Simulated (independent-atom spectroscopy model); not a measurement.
**X-ray reflectivity of LiNbO₃ / Cr / Si**

Simulated: specular X-ray reflectivity by Parratt recursion with Névot-Croce roughness and Henke factors; no beam divergence or background; θ is the grazing angle of incidence, not 2θ. Photon energy 6930.3 eV; layers from the top.

| layer | density (g/cm³) | thickness (nm) | roughness of its top (nm) |
| --- | --- | --- | --- |
| LiNbO₃ | 4.38 | 4.92 | 0.59 |
| Cr | 6.81 | 3.39 | 0.89 |
| Si | 2.33 | substrate | 0.67 |

(θ (°), log₁₀ R): (0.100, -0.02), (0.150, -0.03), (0.200, -0.04), (0.250, -0.07), (0.300, -0.22), (0.350, -0.37), (0.400, -0.56), (0.450, -0.78), (0.500, -1.05), (0.550, -1.39), (0.600, -1.81), (0.650, -2.37), (0.700, -3.09), (0.750, -3.06), (0.800, -2.70), (0.850, -2.53), (0.900, -2.47), (0.950, -2.49), (1.000, -2.57), (1.050, -2.70), (1.100, -2.88), (1.150, -3.12), (1.200, -3.45), (1.250, -3.90), (1.300, -4.54), (1.350, -4.84), (1.400, -4.40), (1.450, -4.14), (1.500, -4.03), (1.550, -4.02), (1.600, -4.08), (1.650, -4.20), (1.700, -4.40), (1.750, -4.68), (1.800, -5.09), (1.850, -5.72), (1.900, -5.95), (1.950, -5.46), (2.000, -5.16), (2.050, -5.02), (2.100, -4.96), (2.150, -4.97), (2.200, -5.04), (2.250, -5.16), (2.300, -5.34), (2.350, -5.58), (2.400, -5.91), (2.450, -6.35), (2.500, -6.85), (2.550, -6.83)

The reflectivity stays below one half from 0.35° on. Away from its ends the grid shows 4 minima deeper than 0.02 in log₁₀ R, and log₁₀ R is -6.8 at 2.55°.
